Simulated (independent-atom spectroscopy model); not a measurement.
Simulated: specular X-ray reflectivity by Parratt recursion with Névot-Croce roughness and Henke factors; no beam divergence or background; θ is the grazing angle of incidence, not 2θ. Photon energy 8047.8 eV (λ = 1.5406 Å).

Question: A film of TiSi₂ lies on Si (density 2.33 g/cm³, roughness 0.96 nm). What thickness, density and surface roughness give this curve?

(θ (°), log₁₀ R): (0.080, -0.01), (0.110, -0.02), (0.140, -0.03), (0.170, -0.03), (0.200, -0.05), (0.230, -0.07), (0.260, -0.13), (0.290, -0.56), (0.320, -0.96), (0.350, -1.18), (0.380, -1.85), (0.410, -1.58), (0.440, -1.77), (0.470, -2.39), (0.500, -2.23), (0.530, -2.15), (0.560, -2.54), (0.590, -2.95), (0.620, -2.66), (0.650, -2.68), (0.680, -3.10), (0.710, -3.39), (0.740, -3.09), (0.770, -3.13), (0.800, -3.55), (0.830, -3.82), (0.860, -3.52), (0.890, -3.54), (0.920, -3.93), (0.950, -4.24), (0.980, -3.95), (1.010, -3.93), (1.040, -4.28), (1.070, -4.66), (1.100, -4.39), (1.130, -4.32), (1.160, -4.61), (1.190, -5.06), (1.220, -4.84), (1.250, -4.72), (1.280, -4.95), (1.310, -5.41), (1.340, -5.32), (1.370, -5.14), (1.400, -5.30), (1.430, -5.75), (1.460, -5.80), (1.490, -5.58), (1.520, -5.67), (1.550, -6.07)

Answer: The curve was made with thickness 34.3 nm, density 3.69 g/cm³ and roughness 0.92 nm. In a fit the fringe spacing fixes the thickness, the fringe contrast, and the critical angle where the film's is the higher one, the density, and the decay at high angle the roughness. Three successive clear minima on this grid, from 1.19° to 1.46°, give λ/(2Δsin θ) ≈ 33 nm without a refraction correction.
